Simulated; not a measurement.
This input for AcSi (rocksalt structure) was spoiled on purpose:

```yaml
crystal:
  lattice:
    - [0.0, 3.1881206557, 3.1881206557]
    - [3.1881206557, 0.0, 3.1881206557]
    - [3.1881206557, 3.1881206557, 0.0]
  atoms:
    - { symbol: Ac, position: [0.5, 0.5, 0.5] }
    - { symbol: Si, position: [0.0, 0.0, 0.0] }
basis:
  ecutwfc: 600
  ecutrho_ratio: 5
kpoints:
  mp_grid: { grid: [8, 8, 8] }
hamiltonian:
  xc: pbe96
scf:
  occupations: { method: gaussian, width: 0.05 }
  max_iter: 100
output:
  forces: true
  stress: true
```

Launched as:
```sh
dft run input.yaml --threads 4 --pin off --max-ram 4096MiB --backend cpu --events-out ev --progress --plain --runs-dir out
```

Question: What is wrong with it?

Answer: An unknown functional. Against the sound input: hamiltonian.xc: "pbesol" → "pbe96" (the cap on iterations is only a precaution).

What the program printed:

```
Error: YAML parse error: error: line 15 column 7: hamiltonian.xc: unknown variant `pbe96`, expected one of `lda`, `lda-pw`, `pw92`, `pbe`, `pbesol`, `rpbe`, `revpbe`, `blyp`, `pbe0`, `revpbe0`, `b3lyp`, `b3lyp5`, `hse06`, `wpbeh`, `hiss`, `lc_wpbe`, `cam_b3lyp`, `hf`, `r2scan`, `r2scanh`, `r2scan0`, `r2scan50`
  --> <input>:15:7
   |
```

The input was refused before any iteration. Cost: 0.02 s on 4 threads of Arm Neoverse V2 (shared host), peak memory 0.021 GiB. The run before the change (PBEsol, 600 eV, 8×8×8 mesh) gave:

```tsv
run	P (GPa)	gap on the mesh (eV)	cell moment (μB)	largest force component (eV/Å)
sound	0.0	metal	–	0.000
```

The structure was built from a prototype; whether the compound forms in it isn't claimed.

Of that run: The cell is a metal with an odd number of electrons, and spin polarisation wasn't tried.
